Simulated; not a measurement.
In the unnamed program at the HSE06 level (PAW), CdS in the rock salt structure (Fm-3m) relaxes to a = 5.454 Å. Cd has 6 nearest neighbours from 2.73 Å (octahedral); S has 6 nearest neighbours from 2.73 Å (octahedral).

It is gapped at this level: 1.23 eV (indirect).

An equation-of-state fit gives a bulk modulus of 80.8 GPa. Bader charges are Cd +1.04, S -1.04 e.

This is a known high-pressure phase of the composition, computed here at zero pressure and temperature. The HSE06 relaxation kept the symmetry of its start; its stability against distortions is not shown here. The hybrid was solved on a coarse mesh, the path and, where they were found, the r²SCAN edge points; its band edges are the extreme levels among these. Scalar-relativistic: spin–orbit coupling is off unless named, which matters more the heavier the elements.

Potentials: the later of the program's two PAW sets.
